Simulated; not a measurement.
Task: Write an input for a single-point calculation of CmAs with PBE (scalar-relativistic), a cutoff of 420 eV (density cutoff 4 times that), a Γ-centred 10×10×10 mesh and Gaussian smearing of 0.05 eV, with collinear spin, starting moments 7.00, 0.00 μB on the atoms in order. Forces, stress and eigenvalues are wanted, and also Löwdin populations. The structure:
```
Cm As
1.0
     3.6794485134    0.0000000000    0.0000000000
     0.0000000000    3.6794485134    0.0000000000
     0.0000000000    0.0000000000    3.6794485134
Cm As
1 1
Direct
  0.0000000000 0.0000000000 0.0000000000
  0.5000000000 0.5000000000 0.5000000000
```

Result: 
```yaml
crystal:
  lattice:
    - [3.6794485134, 0.0, 0.0]
    - [0.0, 3.6794485134, 0.0]
    - [0.0, 0.0, 3.6794485134]
  atoms:
    - { symbol: Cm, position: [0.0, 0.0, 0.0], spin: 7.0 }
    - { symbol: As, position: [0.5, 0.5, 0.5] }
basis:
  ecutwfc: 420
  ecutrho_ratio: 4
kpoints:
  mp_grid: { grid: [10, 10, 10] }
hamiltonian:
  xc: pbe
scf:
  occupations: { method: gaussian, width: 0.05 }
output:
  forces: true
  stress: true
  eigenvalues: true
  populations: true
magnetization:
  spin_polarized: true
```

Run as written, it has 33 valence electrons, 949 plane waves at Γ, 48 symmetry operations and 56 irreducible k-points; it took 13 SCF iterations in all. 

The start was a prototype's sites filled with these elements. The Crystallography Open Database lists the compound in space group Fm-3m (rock salt), so this is a trial structure.

Timing: the PBE single point behind this (2 atoms in its input) needed 13 s (wall time) on 2 threads (processor not recorded). The program was a development build.
